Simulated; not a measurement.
Ce:
```xyz
1
Lattice="0.0000 2.3659 2.3659 2.3659 0.0000 2.3659 2.3659 2.3659 0.0000" Properties=species:S:1:pos:R:3 pbc="T T T"
Ce     0.0000     0.0000     0.0000
```

Relaxed with PBE. Special points in fractions of this cell's reciprocal vectors: Γ (0.000, 0.000, 0.000); X (0.500, 0.000, 0.500); U (0.625, 0.250, 0.625); K (0.375, 0.375, 0.750); L (0.500, 0.500, 0.500); W (0.500, 0.250, 0.750).

**Question.** List the band energies nearest the Fermi level at these points for PBE (plane waves, PAW).

**Answer.** In eV from the Fermi level; about four levels below and three above (degenerate sets whole), none deeper than 8.9 eV; points with the same levels are listed once.

```json
[
 {"k": "Γ", "below": "-2.87 -0.21", "above": "0.38 0.38 0.38"},
 {"k": "X", "below": "-2.85 -2.20", "above": "0.52 0.62 0.62"},
 {"k": "U", "below": "-2.06 -0.40", "above": "0.49 0.56 0.57"},
 {"k": "L", "below": "-2.06 -0.11", "above": "0.47 0.47 0.74"},
 {"k": "W", "below": "-1.18", "above": "0.05 0.05 0.22"}
]
```

Space group Fm-3m (fcc (Cu type)). The cell was relaxed with PBE under the symmetry of its start. The workflow began spin-polarised and lost its moments. The volume lies over 15 % below that of γ-Ce, the fcc phase at room temperature: this non-magnetic, collapsed cell corresponds to α-Ce, which is fcc too. The 4f shell is in the valence. No Hubbard U is applied. Scalar-relativistic: spin–orbit coupling is off unless named, which matters more the heavier the elements.

Potentials: the later of the program's two PAW sets.
